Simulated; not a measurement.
# LaScO3: from a starting cell to a relaxed one

The start is a generated cell, LaScO3 built in the GdFeO3 structure type. The structure is fully relaxed (lattice and positions, P = 0) with PBEsol (plane waves to 420 eV, PAW, scalar-relativistic). The first steps use a coarse 4×3×4 k-mesh.

Input geometry:
```
LaScO3
1.0
    5.68978     0.00000     0.00000
    0.00000     8.02828     0.00000
    0.00000     0.00000     5.67079
La Sc O
4 4 12
Direct
  0.48770   0.25000   0.99160
  0.98770   0.25000   0.50840
  0.51230   0.75000   0.00840
  0.01230   0.75000   0.49160
  0.00000   0.00000   0.00000
  0.50000   0.50000   0.50000
  0.00000   0.50000   0.00000
  0.50000   0.00000   0.50000
  0.03130   0.25000   0.05860
  0.53130   0.25000   0.44140
  0.96870   0.75000   0.94140
  0.46870   0.75000   0.55860
  0.28800   0.53700   0.21300
  0.78800   0.96300   0.28700
  0.71200   0.03700   0.78700
  0.21200   0.46300   0.71300
  0.71200   0.46300   0.78700
  0.21200   0.03700   0.71300
  0.28800   0.96300   0.21300
  0.78800   0.53700   0.28700
```

```json
{
 "outcome": "The space group stays Pnma (No. 62) (the run could not lower it); the end is AFLOW prototype AB3C_oP20_62_c_cd_a (as in CaTiO3), with 20 atoms in the primitive cell",
 "energy_released": "54 meV/atom",
 "volume_change": "+0.9 %, from 12.95 to 13.07 Å³/atom",
 "Shortest distances (start → end)": "The closest pairs of elements (up to four, under 3.6 Å), start → end: O–Sc 2.04 → 2.09 Å; La–O 2.43 → 2.37 Å; O–O 2.80 → 2.91 Å; La–Sc 3.43 → 3.30 Å",
 "band_gap_at_the_end": "3.93 eV, direct at Γ (no spin-orbit coupling)",
 "optimiser_moves": "7"
}
```

Final values are on a 5×4×5 k-mesh of the relaxed cell. No spin polarisation in the result.

The run could not lose the symmetry of its start.

The first start was generated by placing the elements on the sites of a structure type. A measured structure of LaScO3 has the same space group, Pnma (No. 62); the sites were not compared with it.
